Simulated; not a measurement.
As (A7 (α-As type)), relaxed and computed with several functionals (plane waves, PAW).

```tsv
functional	a (Å)	c (Å)	V (Å³/atom)
PBEsol	3.782	10.100	20.86
PBE+D3(BJ)	3.784	10.109	20.89
LDA	___	___	___
```

Q: Complete the blanks.

A: 
- LDA, a (Å): 3.760
- LDA, c (Å): 9.987
- LDA, V (Å³/atom): 20.38

All cells were relaxed under the symmetry of their starts (and spin orders); stability against distortions was not tested throughout. Spin–orbit coupling is left out wherever it is not named.

Potentials: the earlier of the program's two PAW sets. The files were generated under PBE; for other functionals the program regenerates the frozen cores, and for LDA and PBEsol the local potential too.

The program is a plane-wave DFT code.
